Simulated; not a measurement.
A distorted cell of FeS$_{2}$ (marcasite type, space group Pnnm):

```xyz
6
Lattice="4.3673 0.0000 0.0000 0.0000 5.3331 0.0000 0.0000 0.0000 3.3445" Properties=species:S:1:pos:R:3 pbc="T T T"
Fe     0.0000     0.0000     0.0000
Fe     2.1837     2.6666     1.6722
S      0.9047     1.9968     0.0000
S      3.0883     0.6698     1.9362
S      1.2790     4.6634     1.6722
S      3.4626     3.3363     0.0000
```

The numbers are results of PBEsol (plane waves to 420 eV, PAW, scalar-relativistic), not measurements. k mesh 6×5×8 (Γ-centred), Fermi-Dirac smearing 0.05 eV. Energies are smeared free energies. Compression counts positive. As the smearing reaches across the gap at some points, energies and forces of such displacements shift with the k mesh and the smearing. FeS2 is run without spin polarisation. FeS2 was relaxed with its symmetry unable to fall. Relaxed FeS2 has the space group of a phase filed in the COD or a table of measured cells, and wasn't matched to it further.

Question: Predict the force on every atom, in eV/Å.

Answer: 
```
atom      Fx      Fy      Fz
----  ------  ------  ------
Fe1    0.674  -0.410   2.092
Fe2   -0.036   0.083   0.553
S3     0.028   0.058   0.308
S4    -0.819   0.379  -3.433
S5     0.158  -0.073   0.153
S6    -0.004  -0.037   0.328
```

Question: What is the stress tensor (GPa)?

Answer: 
```
    2.7     -1.3      3.5
   -1.3      1.2     -2.3
    3.5     -2.3      2.2
```
The pressure, a third of the trace, is 2.0 GPa.

Question: In it atom 4 sits (0.000, 0.000, 0.264) Å away from its relaxed site. What is its energy relative to the relaxed cell?

Answer: 451 meV/cell.

(A displaced cell: forces are minus the slopes of the energy, force constants its curvatures, and phonons follow from these.)
